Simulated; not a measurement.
A starting guess for TiB2:

```
CELL_PARAMETERS angstrom
     -1.41950     1.41950     3.47429
      1.41950    -1.41950     3.47429
      1.41950     1.41950    -3.47429
ATOMIC_POSITIONS crystal
  Ti 0.00000 0.00000 0.00000
  B  0.33530 0.33530 0.00000
  B  0.66470 0.66470 0.00000
```

Q: What pressure and largest force component does PBEsol (plane waves, PAW) find here?

A: 7.6 GPa and 1.01 eV/Å.

Q: Cell and atoms are relaxed under the start's symmetry. What changes?

A: The volume grows by 6.6 % and the energy changes by -697 meV/atom; space group I4/mmm. Structure at the end of this first relaxation, on a 12×12×12 k-mesh:
```
CELL_PARAMETERS angstrom
     -1.58203     1.58203     2.98215
      1.58203    -1.58203     2.98215
      1.58203     1.58203    -2.98215
ATOMIC_POSITIONS crystal
  Ti 0.00000 0.00000 0.00000
  B  0.36797 0.36797 0.00000
  B  0.63203 0.63203 0.00000
```

The cell is a constructed one: a structure type filled with these elements; neither database checked (COD, Materials Project) lists it. It is not the phase usual at ambient conditions (space group No. 191). Symmetry was held in the PBEsol relaxation; its stability against distortions is not shown here. No spin polarisation was allowed.

Potentials: the later of the program's two PAW sets.
